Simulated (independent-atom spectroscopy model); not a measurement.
## BaB₂Rh₂: ion backscattering

Material: BaB₂Rh₂, density 7.026 g/cm³ (from a cell in the Crystallography Open Database). Calculated for a thin film: kinematic factor at the mean atomic weight, Rutherford cross section in the laboratory frame with L'Ecuyer screening, area = atoms × cross section. Energy loss, isotope splitting and nuclear resonances are left out, resolution is ideal, and atoms about as light as the ion give no peak.

Conditions: 2 MeV ⁴He ions, scattering angle 170°.

| energy (keV) | assignment | relative intensity | kinematic factor | cross section (b/sr) |
| --- | --- | --- | --- | --- |
| 427 | B | 0.93 | 0.2136 | 0.0246 |
| 1714 | Rh | 100.0 | 0.8569 | 2.64 |
| 1781 | Ba | 77.3 | 0.8907 | 4.08 |

Question: How do the shares of the listed intensity compare with the atomic fractions?

Answer: Rh: 56.1 % of the intensity, 40.0 % of the atoms; Ba: 43.4 % of the intensity, 20.0 % of the atoms; B: 0.5 % of the intensity, 40.0 % of the atoms. The Rutherford cross section grows roughly as Z².
